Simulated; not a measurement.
K₄Br₂O:
```
CELL_PARAMETERS angstrom
     -2.57082     2.57082     8.26215
      2.57082    -2.57082     8.26215
      2.57082     2.57082    -8.26215
ATOMIC_POSITIONS crystal
  K  0.15439 0.15439 0.00000
  K  0.84561 0.84561 0.00000
  K  0.50000 0.00000 0.50000
  K  0.00000 0.50000 0.50000
  Br 0.35594 0.35594 0.00000
  Br 0.64406 0.64406 0.00000
  O  0.00000 0.00000 0.00000
```

Relaxed with r²SCAN.

Task: Give charges and volumes of the independent atoms from Bader basins, DFT-r²SCAN with PAW potentials.

Result: 

| atom | Bader charge (e) | Bader volume (Å³) |
|---|---|---|
| K1 | +0.83 | 24.0 |
| K3 | +0.79 | 21.1 |
| Br5 | -0.86 | 50.4 |
| O7 | -1.52 | 20.2 |

Space group I4/mmm. The first step of the workflow began from a Materials Project structure, measured or hypothetical; the Crystallography Open Database files this formula in space group No. 139, but the cells were not matched. Whether it is the stable phase at ambient conditions was not checked. The r²SCAN relaxation kept the symmetry of its start; its stability against distortions is not shown here.

Potentials: the later of the program's two PAW sets.
